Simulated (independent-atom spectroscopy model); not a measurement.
# X-ray reflectivity of CdTe / BN / GaAs

Simulated: specular X-ray reflectivity by Parratt recursion with Névot-Croce roughness and Henke factors; no beam divergence or background; θ is the grazing angle of incidence, not 2θ. Photon energy 8047.8 eV; layers from the top.

| layer | density (g/cm³) | thickness (nm) | roughness of its top (nm) |
| --- | --- | --- | --- |
| CdTe | 5.14 | 6.64 | 0.54 |
| BN | 1.89 | 33.2 | 0.21 |
| GaAs | 5.32 | substrate | 0.69 |

```csv
θ (°),log₁₀ R
0.07,-0.03
0.09,-0.03
0.11,-0.04
0.13,-0.05
0.15,-0.06
0.17,-0.08
0.19,-0.10
0.21,-0.19
0.23,-0.08
0.25,-0.17
0.27,-0.62
0.29,-0.10
0.31,-0.25
0.33,-0.88
0.35,-1.32
0.37,-0.77
0.39,-0.74
0.41,-0.95
0.43,-1.43
0.45,-1.65
0.47,-1.34
0.49,-1.26
0.51,-1.42
0.53,-1.85
0.55,-2.39
0.57,-2.10
0.59,-1.90
0.61,-1.99
0.63,-2.38
0.65,-3.44
0.67,-3.22
0.69,-2.71
0.71,-2.74
0.73,-3.22
0.75,-4.26
0.77,-3.18
0.79,-2.87
0.81,-2.96
0.83,-3.45
0.85,-3.83
0.87,-3.08
0.89,-2.79
0.91,-2.76
0.93,-2.96
0.95,-3.32
0.97,-3.27
0.99,-2.97
1.01,-2.84
1.03,-2.90
1.05,-3.14
```

The reflectivity stays below one half from 0.33° on. Away from its ends the grid shows 9 minima deeper than 0.02 in log₁₀ R, and log₁₀ R is -3.1 at 1.05°.
